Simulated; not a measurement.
Ir3W (Cu3Au type, Pm-3m) under volume change, PBEsol in a plane-wave PAW code, scaled uniformly.

```json
[
 {"V (Å³/atom)": "13.042", "E − E(relaxed) (meV/atom)": "(withheld)", "P (GPa)": "(withheld)"},
 {"V (Å³/atom)": "13.472", "E − E(relaxed) (meV/atom)": "69.2", "P (GPa)": "27.36"},
 {"V (Å³/atom)": "13.902", "E − E(relaxed) (meV/atom)": "(withheld)", "P (GPa)": "(withheld)"},
 {"V (Å³/atom)": "14.332", "E − E(relaxed) (meV/atom)": "0.0", "P (GPa)": "0.00"},
 {"V (Å³/atom)": "14.762", "E − E(relaxed) (meV/atom)": "14.5", "P (GPa)": "-10.50"},
 {"V (Å³/atom)": "15.192", "E − E(relaxed) (meV/atom)": "54.8", "P (GPa)": "-19.30"},
 {"V (Å³/atom)": "15.622", "E − E(relaxed) (meV/atom)": "116.8", "P (GPa)": "-26.67"}
]
```

### Question
What belongs in the gaps?

### Answer

- 13.042, E − E(relaxed) (meV/atom): 165.6
- 13.042, P (GPa): 45.02
- 13.902, E − E(relaxed) (meV/atom): 16.3
- 13.902, P (GPa): 12.50

### Question
What does a third-order Birch–Murnaghan fit give for V₀, B₀ and B′?

### Answer
V₀ = 14.33 Å³/atom, B₀ = 381 GPa, B′ = 4.8.

The cell is a constructed one: a structure type filled with these elements; neither database checked (COD, Materials Project) lists it. COD files the formula under space group No. 194. Whether it is the stable phase at ambient conditions was not checked. Symmetry was held in the PBEsol relaxation; its stability against distortions is not shown here. No spin polarisation was allowed. Scalar-relativistic: spin–orbit coupling is off unless named, which matters more the heavier the elements.

Potentials: the earlier of the program's two PAW sets. The files were generated under PBE; for other functionals the program regenerates the frozen cores, and for LDA and PBEsol the local potential too.
